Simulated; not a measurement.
Question: Ga in space group Cmcm (No. 63; Ga on 8g) is relaxed with plane-wave PAW LDA. What lattice parameters of the conventional cell result?

Answer: a = 7.538 Å, b = 4.512 Å, c = 4.503 Å.

Question: Give the free coordinates with the occupied sites.

Answer: In one choice of origin and axes:

```tsv
atom	site	symmetry	x	y	z
Ga	8g	..m	0.1626	0.1713	0.2500
```

The first step of the workflow began from a Materials Project structure, measured or hypothetical; the Crystallography Open Database files this formula in space group No. 63, but the cells were not matched. It is not the phase usual at ambient conditions (space group No. 64). The LDA relaxation kept the symmetry of its start; of distortions, only those at the zone centre were tested. Axis ratios of metals converge slowly with the k-mesh, so a and c are less sure than the volume.

Potentials: the later of the program's two PAW sets.
